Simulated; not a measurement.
**Ti: from a starting cell to a relaxed one**

The start is a generated cell, Ti built in the AFLOW prototype A_tI8_139_h (as in C). Cell shape, volume and atoms are optimised at zero target pressure with PBE (plane waves to 420 eV, PAW, scalar-relativistic). The first steps use a coarse 10×10×10 k-mesh.

Input geometry:
```
Ti
1.0
   -3.13287     3.13287     1.79859
    3.13287    -3.13287     1.79859
    3.13287     3.13287    -1.79859
Ti
4
Cartesian
  1.12257   1.12257   0.00000
 -2.01030   2.01030   1.79859
  2.01030  -2.01030   1.79859
  2.01030   2.01030   1.79859
```

What symmetry does the relaxed structure have?

The space group goes from I4/mmm (No. 139) to Pm-3m (No. 221); the end is AFLOW prototype A_cP1_221_a (A_h), with 1 atom in the primitive cell.

By how much does the energy per atom fall from start to end?

About 1.8 eV/atom.


Is the relaxed structure metallic? Give its gap.

No gap (metallic).

What does it relax into? Give the structure.


```cif
data_Ti
_chemical_formula_sum 'Ti1'
_space_group_name_H-M_alt 'Pm-3m'
_space_group_IT_number 221
_space_group_name_Hall '-P 4 2 3'
_cell_length_a 2.63947
_cell_length_b 2.63947
_cell_length_c 2.63947
_cell_angle_alpha 90.000
_cell_angle_beta 90.000
_cell_angle_gamma 90.000
loop_
_atom_site_label
_atom_site_type_symbol
_atom_site_symmetry_multiplicity
_atom_site_Wyckoff_symbol
_atom_site_fract_x
_atom_site_fract_y
_atom_site_fract_z
_atom_site_occupancy
Ti1 Ti 1 b 0.50000 0.50000 0.50000 1
```

Final values are on a 18×18×18 k-mesh of the relaxed cell. The start holds a very short contact (Ti–Ti 2.19 Å). The final calculation was run without spin polarisation.

The run could not lose the symmetry of its start, so the end can be a saddle point.

The relaxed structure here is a generated cell of Ti: the first start was made by placing the elements on the sites of a structure type, and the end was not matched to a known phase here, so it may be hypothetical. Known forms of Ti include space group No. 194.
